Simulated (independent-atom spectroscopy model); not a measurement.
**X-ray reflectivity of Nb₂O₅ / Ga₂O₃ / Al₂O₃ / AlAs / Si**

Model calculation of the specular X-ray reflectivity by Parratt recursion with Névot-Croce roughness and Henke factors; no beam divergence or background; θ is the grazing angle of incidence, not 2θ. Photon energy 6930.3 eV; layers from the top.

```csv
layer,density (g/cm³),thickness (nm),roughness of its top (nm)
Nb₂O₅,4.09,8.65,0.83
Ga₂O₃,5.86,28.7,0.33
Al₂O₃,3.78,3.09,0.43
AlAs,3.3,47.7,0.37
Si,2.33,substrate,0.29
```

(θ (°), log₁₀ R): (0.060, -0.01), (0.070, -0.01), (0.080, -0.01), (0.090, -0.01), (0.100, -0.01), (0.110, -0.02), (0.120, -0.02), (0.130, -0.02), (0.140, -0.02), (0.150, -0.02), (0.160, -0.03), (0.170, -0.03), (0.180, -0.03), (0.190, -0.03), (0.200, -0.03), (0.210, -0.04), (0.220, -0.04), (0.230, -0.04), (0.240, -0.05), (0.250, -0.05), (0.260, -0.05), (0.270, -0.06), (0.280, -0.06), (0.290, -0.07), (0.300, -0.07), (0.310, -0.08), (0.320, -0.09), (0.330, -0.10), (0.340, -0.12), (0.350, -0.14), (0.360, -0.17), (0.370, -0.21), (0.380, -0.31), (0.390, -0.52), (0.400, -1.02), (0.410, -2.44), (0.420, -1.61), (0.430, -1.45), (0.440, -1.76), (0.450, -2.53)

The reflectivity stays below one half from 0.38° on. Away from its ends the grid shows 1 minimum deeper than 0.02 in log₁₀ R, and log₁₀ R is -2.5 at 0.45°.
